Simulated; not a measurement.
In PBE (plane waves, PAW), Ni₃Ge in the Cu3Au type structure (Pm-3m) relaxes to a = 3.578 Å. Ni has 12 nearest neighbours from 2.53 Å (cuboctahedral); Ge has 12 nearest neighbours from 2.53 Å (cuboctahedral). Its formation energy from the elements is -0.28 eV/atom, with no fitted shifts.

Electronic character: metallic (no gap).

The first step of the workflow began from a Materials Project structure, measured or hypothetical; the Crystallography Open Database copy checked does not list it. Its standing as an ambient phase is unchecked. The PBE relaxation kept the symmetry of its start; whether a distortion lowers the energy is not shown. The run is not spin-polarised. The references are the lowest solids computed at this level, not always the standard phases. Spin–orbit coupling is left out wherever it is not named.

Potentials: the earlier of the program's two PAW sets.
